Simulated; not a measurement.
One stationary structure of Al₂Cu. Space group I4/mcm (No. 140), AFLOW prototype A2B_tI12_140_h_a (C16, as in Al2Cu). These are PBE (plane waves to 420 eV, PAW, scalar-relativistic) values and carry that method's errors.

```xyz
6
Lattice="-3.0296 3.0296 2.4369 3.0296 -3.0296 2.4369 3.0296 3.0296 -2.4369" Properties=species:S:1:pos:R:3 pbc="T T T"
Al     0.9591     3.9887     0.0000
Al     0.9591     2.0705     2.4369
Al     2.0705     0.9591     0.0000
Al     2.0705    -0.9591     2.4369
Cu     0.0000     0.0000     1.2185
Cu     0.0000     0.0000     3.6554
```

| Item | Result |
|---|---|
| Volume per atom | 14.91 Å³ |
| Band gap | no gap (metallic) |
| Density of states at the Fermi level | about 0.34 states/eV/atom (0.05 eV Fermi–Dirac broadening, 12×12×12 k-mesh) |
| Shortest distances | Cu–Cu 2.44 Å; Al–Cu 2.59 Å; Al–Al 2.71 Å |
| k-mesh | 12×12×12 |

Band energies at high-symmetry points (eV from the Fermi level; labels of this space group; no spin-orbit coupling), from −5 eV up to 1.2 eV:

| point | energies |
|---|---|
| Γ | -4.13 -4.00 -3.69 -3.40 -3.14 -3.14 -2.91 -2.91 -1.97 -1.34 -1.17 -1.17 -0.80 -0.35 0.07 |
| X | -4.92 -4.70 -4.46 -4.33 -4.15 -3.79 -3.61 -3.15 -3.14 -2.81 -2.77 -1.44 -1.27 -0.97 -0.63 0.79 |
| M | -4.74 -4.74 -4.55 -4.34 -4.05 -4.04 -3.72 -3.28 -3.15 -3.15 -1.76 |
| Z | -4.68 -4.68 -4.27 -4.13 -4.02 -3.75 -3.74 -3.24 -3.18 -3.18 -1.02 |
| Z0 | -4.68 -4.68 -4.27 -4.13 -4.02 -3.75 -3.74 -3.24 -3.18 -3.18 -1.02 |
| P | -4.15 -4.15 -4.14 -4.14 -4.11 -4.11 -3.87 -3.87 -3.68 -3.68 0.40 0.40 0.77 0.77 |
| N | -4.75 -4.75 -4.15 -4.15 -4.04 -4.04 -4.00 -4.00 -3.04 -3.04 -2.55 -2.55 0.24 0.24 |

No spin polarisation in the result.

The run could not lose the symmetry of its start.
